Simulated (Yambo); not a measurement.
Optical response of LiAlH₄

```
CELL_PARAMETERS angstrom
      3.20027    -5.21327     0.00000
      3.20027     5.21327     0.00000
     -3.14198     0.00000     3.24745
ATOMIC_POSITIONS crystal
  H  0.62130 0.03606 0.32520
  H  0.37870 0.96394 0.67480
  H  0.96394 0.37870 0.17480
  H  0.03606 0.62130 0.82520
  H  0.79130 0.70132 0.18202
  H  0.20870 0.29868 0.81798
  H  0.29868 0.20870 0.31798
  H  0.70132 0.79130 0.68202
  Li 0.36135 0.63865 0.75000
  Li 0.63865 0.36135 0.25000
  Al 0.87650 0.12350 0.75000
  Al 0.12350 0.87650 0.25000
```

Yambo, RPA with local fields on PBEsol bands shifted by a G0W0 scissor of 1.84 eV; 4×4×6 mesh, 73 bands, 3 Ry local-field block, 0.2 eV broadening; field along x.

| E (eV) | Im ε | Re ε | Im ε, independent particles |
|---|---|---|---|
| 0.0 | 0.00 | 3.33 | 0.00 |
| 0.5 | 0.01 | 3.34 | 0.01 |
| 1.0 | 0.01 | 3.37 | 0.02 |
| 1.5 | 0.02 | 3.41 | 0.02 |
| 2.0 | 0.03 | 3.47 | 0.03 |
| 2.5 | 0.04 | 3.55 | 0.05 |
| 3.0 | 0.05 | 3.65 | 0.06 |
| 3.5 | 0.07 | 3.80 | 0.08 |
| 4.0 | 0.09 | 3.99 | 0.11 |
| 4.5 | 0.12 | 4.25 | 0.16 |
| 5.0 | 0.18 | 4.62 | 0.23 |
| 5.5 | 0.31 | 5.19 | 0.39 |
| 6.0 | 0.76 | 6.21 | 0.97 |
| 6.5 | 2.72 | 7.31 | 3.64 |
| 7.0 | 4.02 | 5.84 | 5.23 |
| 7.5 | 5.09 | 5.72 | 7.15 |
| 8.0 | 6.23 | 4.67 | 8.75 |
| 8.5 | 7.38 | 2.29 | 9.28 |
| 9.0 | 6.38 | 0.57 | 7.45 |
| 9.5 | 5.69 | -0.39 | 6.05 |
| 10.0 | 4.27 | -1.66 | 4.02 |
| 10.5 | 3.47 | -1.56 | 3.13 |
| 11.0 | 2.46 | -1.37 | 2.20 |
| 11.5 | 2.20 | -0.71 | 2.14 |
| 12.0 | 2.01 | -0.93 | 1.74 |
| 12.5 | 1.64 | -0.86 | 1.35 |
| 13.0 | 1.62 | -0.51 | 1.39 |
| 13.5 | 1.30 | -0.75 | 0.99 |
| 14.0 | 1.12 | -0.55 | 0.90 |
| 14.5 | 0.94 | -0.49 | 0.70 |
| 15.0 | 0.89 | -0.36 | 0.66 |
| 15.5 | 0.74 | -0.35 | 0.49 |
| 16.0 | 0.62 | -0.27 | 0.41 |
| 16.5 | 0.54 | -0.19 | 0.35 |
| 17.0 | 0.44 | -0.12 | 0.29 |
| 17.5 | 0.41 | -0.01 | 0.27 |
| 18.0 | 0.31 | 0.02 | 0.21 |
| 18.5 | 0.30 | 0.11 | 0.21 |
| 19.0 | 0.27 | 0.17 | 0.20 |
| 19.5 | 0.23 | 0.21 | 0.16 |
| 20.0 | 0.22 | 0.28 | 0.16 |

Peak heights and small wiggles depend on the k mesh. Convergence of the RPA response with its 4×4×6 mesh was not tested. The scissor comes from a G0W0 run whose convergence isn't established. No excitonic effects at this level.

Geometry of the Materials Project entry, not relaxed at this level.

The structure is a Materials Project entry; no match was found in the copy of COD used, and its stability was not checked.
